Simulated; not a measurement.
### Question
Ga2Cu in space group P4/mmm (No. 123; Ga on 2h, Cu on 1a) is relaxed with DFT-PBEsol with PAW potentials. What lattice parameters of the conventional cell result?

### Answer
a = 2.795 Å, c = 5.769 Å.

### Question
Give the free coordinates with the occupied sites.

### Answer
In one choice of origin and axes:

| atom | site | symmetry | x | y | z |
|---|---|---|---|---|---|
| Ga | 2h | 4mm | 0.5000 | 0.5000 | 0.2840 |
| Cu | 1a | 4/mmm | 0.0000 | 0.0000 | 0.0000 |

The workflow started from a Materials Project entry (that database holds measured and hypothetical structures alike); the Crystallography Open Database files this formula in space group No. 123, but the cells were not matched. Whether it is the stable phase at ambient conditions was not checked. The PBEsol relaxation kept the symmetry of its start; of distortions, only those at the zone centre were tested. No spin polarisation was allowed. Axis ratios of metals converge slowly with the k-mesh, so a and c are less sure than the volume.

Potentials: the later of the program's two PAW sets.
